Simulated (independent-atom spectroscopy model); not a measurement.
X-ray fluorescence of SrTiO₃

Material: SrTiO₃, density 5.12 g/cm³ (nominal value). Calculated with the Sherman equation for a thick sample under monochromatic light: primary fluorescence only, ideal detector. Only a fixed set of main lines is modelled (Kα, Kβ; from Sc Lℓ, Lη, Lα, Lβ1-4,6,15, Lγ1-3; from Gd Mα and Mβ, which are rough), and Siegbahn partners within 80 eV are merged at their weighted mean. Lines under 1 keV or 0.3 % are left out.

Conditions: 17.479 keV photons, incidence 45°, take-off 45° from the surface.

```
energy (keV)  assignment  relative intensity  depth (μm)
       4.509    Ti Kα1,2                 1.0         4.0
      14.142    Sr Kα1,2               100.0          19
      15.832    Sr Kβ1,3                17.3          21
      16.085      Sr Kβ2                 2.2          21
```

The depth is the 1/e sampling depth of each line in this geometry.

No peak is listed for O: its lines are not excited, lie outside the range or fall under the cut.
